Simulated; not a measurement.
Unnamed-code input:

Unnamed-code input:
```yaml
crystal:
  lattice:
    - [0.0, 2.8358381312, 2.8358381312]
    - [2.8358381312, 0.0, 2.8358381312]
    - [2.8358381312, 2.8358381312, 0.0]
  atoms:
    - { symbol: Ge, position: [0.5, 0.5, 0.5] }
    - { symbol: Ge, position: [0.75, 0.75, 0.75] }
kpoints:
  mp_grid: { grid: [8, 8, 8] }
  band_path:
    path:
      - [[0.0, 0.0, 0.0], [0.5, 0.0, 0.5], [0.625, 0.25, 0.625]]  # Γ-X-U
      - [[0.375, 0.375, 0.75], [0.0, 0.0, 0.0], [0.5, 0.5, 0.5], [0.5, 0.25, 0.75], [0.5, 0.0, 0.5]]  # K-Γ-L-W-X
      - [VBM, CBM]
    npoints: 18
hamiltonian:
  xc: r2scan
  pseudopotentials: { paw: { folder: ./paw }, kind: paw }
scf:
  n_extra_bands: 8
  convergence: { dr2_threshold: 0.0000000001 }
  occupations: { method: fixed }
checkpoint: { write: static.run }
output:
  forces: true
  stress: true
  eigenvalues: true
  cutoff_correction: 700 eV
  dos:
    e_range: [-15.0, 12.0]
    de: 0.05
    nscf_kmesh: { grid: [13, 13, 13] }
    projected: { site_lists: { cell: [Ge] } }
```

Output (shortened):

```
Pseudopotentials: kind: paw
Pseudopotential: Ge, paw, valence charge 14
Functional definition: r2SCAN
Crystal: 2 atoms, lattice volume = 45.611 Å³
Basis set: ecut = 500 eV, 1139 PW (Γ), exchange–correlation on 120×120×120 points (64 copies of the dense FFT grid, shifted against one another)
Bands: 22, of which v1, the nominal top of the filled ones, is band 14 counted from 1 (13 counted from 0)
Symmetry: 48 space group operations
Space group: Fd-3m (ITA 227), of the structure as read, at distance tolerance 3.6e-5 Å
k-points: 29 of 512
PAW frozen core: Ge, regenerated for the run's functional
Initial density: superposition of atomic densities (chi_scale 0.1, normalization cell)
Initial wavefunctions: pseudopotential atomic-orbital guess
Eigensolver: davidson
Functional: x = r2scan, c = r2scan; τ floored in thin density (d = 2e-4 eV/Å³)
iter 1 solved again at ethr=1.72e-3 eV; its pass at ethr=3.10e-3 eV (dr2=4.81e-1 eV) is discarded
SCF iter   1: F=—  HF=-8605.751588 eV  |F-HF|=—  |Δ(HF+E_count)|=         —  Δρ=3.76e-2  dr2=4.82e-1  dr2_τ=4.54e-3  ethr=1.72e-3  ⟨swp⟩=1.0  Hψ=3380  notcnv=0  defer=118
all-band conjugate gradients solve this SCF's bands
preconditioner: auto → none
SCF iter   2: F=—  HF=-8605.792738 eV  |F-HF|=—  |Δ(HF+E_count)|=   4.11e-2  Δρ=1.91e-2  dr2=1.03e-1  dr2_τ=6.88e-4  ethr=1.72e-3  ⟨swp⟩=2.2  Hψ=611  notcnv=0  defer=168
SCF iter   3: F=—  HF=-8605.823835 eV  |F-HF|=—  |Δ(HF+E_count)|=   3.11e-2  Δρ=2.95e-3  dr2=1.69e-3  dr2_τ=3.29e-5  ethr=3.67e-4  ⟨swp⟩=3.1  Hψ=1008  notcnv=0  defer=168
SCF iter   4: F=—  HF=-8605.822134 eV  |F-HF|=—  |Δ(HF+E_count)|=   1.70e-3  Δρ=6.15e-4  dr2=6.47e-5  dr2_τ=9.34e-7  ethr=6.03e-6  ⟨swp⟩=2.7  Hψ=1036  notcnv=0  defer=168
SCF iter   5: F=—  HF=-8605.822166 eV  |F-HF|=—  |Δ(HF+E_count)|=   3.22e-5  Δρ=1.25e-4  dr2=2.95e-6  dr2_τ=5.11e-8  ethr=2.31e-7  ⟨swp⟩=2.0  Hψ=946  notcnv=0  defer=152
SCF iter   6: F=—  HF=-8605.822172 eV  |F-HF|=—  |Δ(HF+E_count)|=   5.55e-6  Δρ=3.67e-6  dr2=1.33e-9  dr2_τ=7.57e-11  ethr=1.05e-8  ⟨swp⟩=2.0  Hψ=1029  notcnv=0  defer=99
SCF iter   7: F=-8605.822172 eV  HF=-8605.822172 eV  |F-HF|=1.53e-10  |Δ(HF+E_count)|=   5.04e-9  Δρ=7.01e-7  dr2=5.87e-11  dr2_τ=2.69e-12  ethr=1.00e-12  ⟨swp⟩=11.1  Hψ=3759  notcnv=0
SCF 1 converged in 7 iterations: F = -8605.822172 eV  dr2 = 5.87e-11
NSCF: frozen V_eff on 16 k-points
NSCF: frozen V_eff on 16 k-points
NSCF: frozen V_eff on 16 k-points
NSCF: frozen V_eff on 7 k-points
NSCF: frozen V_eff on 5 k-points
NSCF: frozen V_eff on 10 k-points
NSCF: frozen V_eff on 2 k-points
NSCF: frozen V_eff on 2 k-points
NSCF: frozen V_eff on 2 k-points
NSCF: frozen V_eff on 2 k-points
NSCF: frozen V_eff on 2 k-points
NSCF: frozen V_eff on 129 k-points
NSCF: frozen V_eff on 84 k-points
SCF converged after 7 iterations
Free energy (F): -8605.822172 eV
Harris-Foulkes:  -8605.822172 eV  (|F-HF|=1.53e-10)
Internal energy: -8605.822172 eV  (E = F + TS)
E sigma→0 (E₀):  -8605.822172 eV
Estimated correction to a cutoff of 700 eV: -0.001992 eV
Fermi energy:    8.249579 eV
--- Per-component energies (eV) ---
  E_band       = -321.239206
  E_kinetic    = 184.876685
  E_local      = -4513.131159  (includes V_loc(G=0)·N_el)
  E_nonlocal   = 436.769970
  E_hartree    = 2152.879015
  E_xc         = -131.718983
  E_vxc        = -136.623410  (∫ρ·V_xc dr)
  E_paw        = -4052.756303  (= ΣΔE_a)
  E_vpaw       = -606.042416  (= ΣTr[D̂ρ^β])
  E_aug_tail   = -0.000008  (compensation charges beyond the density's cutoff)
  E_vtau       = 7.153159  (kinetic-family band-sum trace: ∫τ·v_τ [+ j·A + Jᵃ·Aᵃ] dr)
  E_ewald      = -2680.569868
  E_core_change = -2.171521  (= ΣΔE_core)
  E_smearing   =  0.000000  (= −TS)
  E_closure    =  0.000000  (closes the sum)
  Σ components = -8605.822172   (vs F -8605.822172, Δ=0.00e0)
  [band-id]    e_kinetic+e_local+e_nonlocal+2·e_hartree+e_vxc+e_vpaw+e_augmentation_tail+e_vtau = -321.239150   (vs E_band -321.239206, Δ=5.63e-5)
--- Forces (eV/Å), atoms counted from 1 ---
  atom   1  Ge     0.00000000     0.00000000     0.00000000
  atom   2  Ge     0.00000000     0.00000000     0.00000000
  max |Σ_I F_I| component: 3.93e-17 eV/Å
--- Stress (GPa, compression-positive) ---
        0.004142       0.000000       0.000000
        0.000000       0.004142       0.000000
        0.000000       0.000000       0.004142
  P = ⅓ Tr σ = 0.0041 GPa (0.041 kbar)
  The stress holds the Pulay correction. Without it, at fixed plane waves, as pw.x and ABINIT print it: P = -0.0195 GPa
  The stress includes an estimate of the error left by incomplete SCF convergence (largest component 0.0000 GPa).
--- Band table (eV; the first three rows and the last of 29) ---
  k-point 0: bands = ["-17.1722", "-17.1722", "-17.1722", "-17.1339", "-17.1339", "-16.9179", "-16.9179", "-16.9179", "-16.9000", "-16.9000", "-4.9881", "8.2496", "8.2496", "8.2496", "8.6204", "10.9741", "10.9741", "10.9741", "15.3143", "18.1318", "18.1318", "19.7622"]
  k-point 1: bands = ["-17.1805", "-17.1805", "-17.1697", "-17.1221", "-17.1221", "-16.9286", "-16.9286", "-16.9209", "-16.8911", "-16.8911", "-4.7898", "5.9094", "7.9017", "7.9017", "9.5455", "11.4416", "11.4416", "12.0198", "16.2252", "17.2794", "17.2794", "19.0262"]
  k-point 2: bands = ["-17.1909", "-17.1909", "-17.1633", "-17.1042", "-17.1042", "-16.9419", "-16.9419", "-16.9283", "-16.8813", "-16.8813", "-4.2144", "3.4325", "7.3292", "7.3292", "9.1811", "12.1109", "12.1109", "14.3144", "16.8861", "17.0386", "17.0386", "19.8089"]
  k-point 28: bands = ["-17.2211", "-17.2211", "-17.0749", "-17.0749", "-17.0226", "-17.0226", "-16.9894", "-16.9894", "-16.8479", "-16.8479", "-0.8298", "-0.8298", "4.2336", "4.2336", "12.9220", "12.9220", "13.3094", "13.3094", "19.8682", "19.8682", "21.9428", "21.9428"]
  band table: 22 of 22 bands, residual norms ≤ 1.0e-3 eV
```

Cost: very roughly 17 core-seconds on shared cores.

The r²SCAN relaxation kept the symmetry of its start. Scalar-relativistic: spin–orbit coupling is off unless named, which matters more the heavier the elements.

Potentials: the earlier of the program's two PAW sets. The files were generated under PBE; for other functionals the program regenerates the frozen cores, and for LDA and PBEsol the local potential too.

The unnamed code is a plane-wave DFT program.
